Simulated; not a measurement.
Data:

FeBiO₃:
```
FeBiO3
1.0
    3.79375     0.00000     0.00000
    0.00000     3.79375     0.00000
    0.00000     0.00000     3.79375
Bi Fe O
1 1 3
Direct
  0.50000   0.50000   0.50000
  0.00000   0.00000   0.00000
  0.00000   0.00000   0.50000
  0.00000   0.50000   0.00000
  0.50000   0.00000   0.00000
```
Starting moments (μB, in the order of the atoms Bi Fe O O O): 0.0 2.3 0.1 0.1 0.1.

This is the PBEsol-relaxed structure.

**Question.** All from PBEsol in a plane-wave PAW code, unless another level is named. Give the Poisson's ratio.

**Answer.** 0.35.

**Question.** Next, the elastic constants (relaxed ions, GPa)?

**Answer.** C11 = 265, C12 = 144, C44 = 64.1.

Space group Pm-3m (cubic perovskite). The start of the workflow was typed in or built on a structure type; neither database checked (COD, Materials Project) lists it. It is not the phase usual at ambient conditions (space group No. 161). The PBEsol relaxation kept the symmetry of its start; its stability against distortions is not shown here. Magnetic state: ferromagnetic, chosen from 4 collinear starts compared on coarse meshes (ties went to the first, and starts can fall back to one state), not a proven ground state. No Hubbard U is applied. The compound may be a true metal, but semilocal functionals without U, or a wrong spin order, can also close a gap. As this level gives no gap, shear constants depend on the k-mesh and smearing (Fermi–Dirac, 0.1 eV here). On the denser mesh and wider smearing of the elastic run this cell carries a stress of 0.6 GPa. Spin–orbit coupling is left out wherever it is not named.

Potentials: the earlier of the program's two PAW sets. The files were generated under PBE; for other functionals the program regenerates the frozen cores, and for LDA and PBEsol the local potential too.
